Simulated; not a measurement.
Q: Each is relaxed and computed with plane-wave PAW PBE. Which is the only metal?
A. SiC, 6H polytype
B. SiGe, R-3m (Si on 6c, Ge on 6c)
C. HfSi2, P6/mmm (Hf on 1a, Si on 2d)
D. HfSiO4, I4_1/amd (Hf on 4a, Si on 4b, O on 16h)

A: C, HfSi2, P6/mmm (Hf on 1a, Si on 2d). HfSi2: metal; HfSiO4: gap 5.31 eV (indirect); SiGe: gap 0.38 eV (indirect); SiC: gap 2.02 eV (indirect). Constructed cells (a structure type filled with these elements, in neither database checked): HfSi2, P6/mmm (Hf on 1a, Si on 2d). Typed or built starts, not in the databases checked: SiGe, R-3m (Si on 6c, Ge on 6c). SiC has several polytypes at ambient conditions, and 6H is one of the common ones. All cells were relaxed under the symmetry of their starts (and spin orders); stability against distortions was not tested throughout. Rows with no word on spin ran without spin polarisation. Scalar-relativistic: spin–orbit coupling is off unless named, which matters more the heavier the elements.

Potentials: the earlier of the program's two PAW sets.
